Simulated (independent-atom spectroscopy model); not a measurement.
X-ray fluorescence of KNa₃Mg₄F₁₂

Material: KNa₃Mg₄F₁₂, density 2.929 g/cm³ (from a DFT-relaxed cell). Calculated with the Sherman equation for a thick sample under monochromatic light: primary fluorescence only, ideal detector. Only a fixed set of main lines is modelled (Kα, Kβ; from Sc Lℓ, Lη, Lα, Lβ1-4,6,15, Lγ1-3; from Gd Mα and Mβ, which are rough), and Siegbahn partners within 80 eV are merged at their weighted mean. Lines under 1 keV or 0.3 % are left out.

Conditions: 17.479 keV photons, incidence 60°, take-off 40° from the surface.

```tsv
energy (keV)	assignment	relative intensity	depth (μm)
1.041	Na Kα1,2	0.48	0.67
1.254	Mg Kα1,2	1.5	0.80
3.313	K Kα1,2	100.0	7.2
3.590	K Kβ1,3	14.5	9.0
```

The depth is the 1/e sampling depth of each line in this geometry.

No peak is listed for F: its lines are not excited, lie outside the range or fall under the cut.
